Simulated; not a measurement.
A scan (energy against volume; even scaling of the relaxed cell, symmetry kept) gave these values. Method: PBEsol (plane waves to 420 eV, PAW, scalar-relativistic).

The bulk modulus at fixed cell shape B₀ (third-order Birch-Murnaghan fit) is 113 GPa and the pressure derivative B₀′ (fit) comes out as 6.3. The equilibrium volume of the fit is 12.70 Å³/atom.

Task: Of these crystals, all scanned alike, which one is it?
(A) CoSn (CoSn type, space group P6/mmm)
(B) TiPbO₃ (tetragonal-perovskite type, space group P4mm)
(C) CrCuO₂ (delafossite type, space group R-3m)
(D) WC (WC type, space group P-6m2)

Result: B, TiPbO₃ (tetragonal-perovskite type, space group P4mm). The others have, for the bulk modulus at fixed cell shape: CrCuO2 190 GPa, CoSn 146 GPa, WC 409 GPa

All were relaxed with their symmetry unable to fall. CoSn is run without spin polarisation. CrCuO2 is run spin-polarised and with no Hubbard U. Relaxed CrCuO2 ends ferromagnetic. Spin-orbit coupling is left out. TiPbO3 is run without spin polarisation. WC is run without spin polarisation. The magnetic order is the one the run started from; other orders were not tried. (This holds for the magnetic or f-shell members.) With the shape held, the modulus is that of even scaling; a crystal free to change shape is softer.

(Under strain, the slope of the energy per volume gives the stress and its curvature an elastic modulus.)
